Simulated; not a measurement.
FrI in the zincblende structure

The computed numbers are results of r²SCAN, scalar-relativistic (no spin polarisation) in a plane-wave PAW code at 600 eV, 6×6×6 k-mesh, Gaussian smearing of 0.05 eV. The datasets are the program's generated set soft_2.

```xyz
2
Lattice="0.0000 4.4471 4.4471 4.4471 0.0000 4.4471 4.4471 4.4471 0.0000" Properties=species:S:1:pos:R:3 pbc="T T T"
Fr    0.0000    0.0000    0.0000
I     2.2235    2.2235    2.2235
```

The structure was built from a prototype; whether the compound forms in it isn't claimed.

Cell and atoms are those of this level's equilibrium.

```yaml
Space_group: F-43m (No. 216)
Volume: 87.95 Å³/atom
Band_gap: 4.00 eV
Smallest_direct_gap: 4.16 eV
Bader_charges: Fr 0.85; I -0.85 e
Formation_energy_from_the_elements_0_K_uncorrected: -1.59 eV/atom
Bulk_modulus_Birch–Murnaghan: 5.6 GPa
Pressure_derivative_B0′: 4.9
```

Bader charges against formal ones: Fr +0.85 (+1), I −0.85 (−1). The cations give up 85 % of the formal charge; Bader charges stay under formal ones because the anions' density reaches into the cations' basins, though a share this high marks a strongly ionic bond.

Within 0.6 eV of the edges the projected states are 96 % I 5p at the top of the valence band and 90 % Fr 7s at the bottom of the conduction band. Crossing the gap moves an electron from the anion's filled p shell to the metal's empty orbitals, as in ionic insulators.

Kohn–Sham gaps of semilocal functionals lie under measured ones, often by a third or more. No spin–orbit coupling, a notable omission for heavy elements. The program warned that the potential is rough where the density is thin (voids or gaps), so long spacings are poorly fixed.

Timing: 6 of the runs behind this (r2SCAN single point; inputs of 2 atoms) needed 18 to 82 s of wall time each (median 20 s), on 2 threads (processor not recorded). Launch command: `dft run input.yaml --threads 2 --pin off --max-ram 3072MiB --backend cpu --events-out ev --progress --plain --runs-dir out`. The program was a development build.
